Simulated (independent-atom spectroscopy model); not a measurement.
**Photoelectron survey of Sc**

Material: Sc, density 2.99 g/cm³ (nominal value). Peak areas are calculated for a homogeneous solid (computed cross sections, dipole angular factors, TPP-2M paths, tabulated binding energies of the elements, no chemical shifts). The TPP-2M gap parameter is set to 0, which shortens the paths if the solid is an insulator. Listed are full shells bound by more than 14 eV, with kinetic energy above 150 eV and area above 1 % of the strongest (a doublet is listed only if both partners pass the cuts on binding and kinetic energy, and then whole if its stronger partner passes 1 %); Auger lines and the 2s levels of N, O and F are left out, and shallow levels are bands in real solids.

Conditions: photon energy 1486.7 eV, 45° between source and analyser.

| binding energy (eV) | assignment | relative intensity |
| --- | --- | --- |
| 28.3 | Sc 3p | 19.8 |
| 51.1 | Sc 3s | 11.2 |
| 398.7 | Sc 2p3/2 | 100.0 |
| 403.6 | Sc 2p1/2 | 51.4 |
| 498.0 | Sc 2s | 60.1 |
